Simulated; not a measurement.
K₂MnF₆ in space group Fm-3m (No. 225; K on 8c, Mn on 4a, F on 24e) at seven volumes, the unnamed program at the r²SCAN level (PAW), atoms relaxed at each in a fixed cubic cell. One row is withheld.

```
V (Å³/atom)  P (GPa)  gap on the k-mesh (eV)
-----------  -------  ----------------------
13.527          2.93                    3.64
13.973          1.73                    3.65
14.419          0.80                    3.67
14.865         -0.01                    3.68
15.311             ?                       ?
15.757         -1.19                    3.70
16.203         -1.61                    3.71
```

Task: Fit the shown pressures and predict the withheld one.

Result: P = (3/2)B₀(x^(7/2) − x^(5/2))[1 + (3/4)(B′ − 4)(x − 1)] with x = (V₀/V)^(2/3). Least squares on the six rows gives V₀ = 14.860 Å³/atom, B₀ = 23.8 GPa, B′ = 5.67. At V = 15.311, x = 0.9803 and P = -0.65 GPa. The run itself gave -0.63 GPa.

Task: Do the same for the gap.

Result: A parabola in y = ln(V/V₀) gives E_g = 3.68 + (0.4)y + (0)y² eV; at y = 0.0299 that is 3.69 eV. The run gave 3.69 eV.

The workflow started from a Materials Project entry (that database holds measured and hypothetical structures alike); the Crystallography Open Database copy checked does not list it. Whether it is the stable phase at ambient conditions was not checked. Symmetry was held in the r²SCAN relaxation; its stability against distortions is not shown here. Magnetic state: ferromagnetic, chosen from 3 collinear starts compared on coarse meshes (ties went to the first, and starts can fall back to one state), not a proven ground state. Other orbital occupations within this spin state were not tried. No Hubbard U is applied.

Potentials: the later of the program's two PAW sets.
